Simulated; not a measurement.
An input:

Input:
```yaml
crystal:
  lattice:
    - [1.6685691969, 0.963348875, 8.3158415938]
    - [-1.6685691969, 0.963348875, 8.3158415938]
    - [0.0, -1.92669775, 8.3158415938]
  atoms:
    - { symbol: Al, position: [0.8698735718, 0.8698735718, 0.8698735718] }
    - { symbol: Al, position: [0.1301264282, 0.1301264282, 0.1301264282] }
    - { symbol: Al, position: [0.7065199611, 0.7065199611, 0.7065199611] }
    - { symbol: Al, position: [0.2934800389, 0.2934800389, 0.2934800389] }
    - { symbol: C, position: [0.783250948, 0.783250948, 0.783250948] }
    - { symbol: C, position: [0.216749052, 0.216749052, 0.216749052] }
    - { symbol: C, position: [0.0, 0.0, 0.0] }
kpoints:
  mp_grid: { grid: [10, 10, 10] }
  band_path:
    path:
      - [[0.0, 0.0, 0.0], [0.5, 0.5, 0.5], [0.8243866202, 0.1756133798, 0.5]]  # Γ-T-H_2
      - [[0.5, -0.1756133798, 0.1756133798], [0.5, 0.0, 0.0], [0.0, 0.0, 0.0], [0.3378066899, -0.3378066899, 0.0]]  # H_0-L-Γ-S_0
      - [[0.6621933101, 0.0, 0.3378066899], [0.5, 0.0, 0.5], [0.0, 0.0, 0.0]]  # S_2-F-Γ
      - [VBM, CBM]
    npoints: 16
hamiltonian:
  xc: r2scan
  pseudopotentials: { kind: paw }
scf:
  n_extra_bands: 14
  convergence: { dr2_threshold: 0.0000000001 }
  occupations: { method: fixed }
checkpoint: { write: static.run }
output:
  forces: true
  stress: true
  eigenvalues: true
  cutoff_correction: 700 eV
  dos:
    e_range: [-15.0, 12.0]
    de: 0.05
    nscf_kmesh: { grid: [15, 15, 15] }
    projected: { site_lists: { cell: [Al, C] } }
```

Problem. How many symmetry operations and irreducible k-points will the run report?

Solution. 12 operations, 116 of 1000 k-points.

Problem. With a cutoff of 500 eV, how many plane waves at Γ?

Solution. 2011.

It took about 2.0 core-minutes (a rough figure) on shared server cores.

Space group R-3m. The first step of the workflow began from a Materials Project structure, measured or hypothetical; the Crystallography Open Database files this formula in space group No. 166, but the cells were not matched. Its standing as an ambient phase is unchecked. The r²SCAN relaxation kept the symmetry of its start; its stability against distortions is not shown here.

Potentials: the later of the program's two PAW sets.

The program is a plane-wave DFT code.
